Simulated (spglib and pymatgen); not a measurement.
## LiIn structure problem

LiIn: cubic, a = 6.8150 Å, b = 6.8150 Å, c = 6.8150 Å, α = 90.00°, β = 90.00°, γ = 90.00°.

Q: Give the spacings of the planes (3 -2 1) and (122) and the angle between them.

A: d(3 -2 1) = 1.821 Å, d(122) = 2.272 Å, angle between normals 84.9°; both lie in the zone [-6 -5 8].

Q: Give the spacings of the planes (013) and (233) and the angle between them.

A: d(013) = 2.155 Å, d(233) = 1.453 Å, angle between normals 36.0°; both lie in the zone [-3 3 -1].

Q: Compute d for (1 -1 1) and (3 1 -2) and their interplanar angle.

A: d(1 -1 1) = 3.935 Å, d(3 1 -2) = 1.821 Å, angle between normals 90.0°; both lie in the zone [154].

Coordinates from mp-22460 of the Materials Project (computed, not measured). By spglib and pymatgen, symprec 0.01 Å.
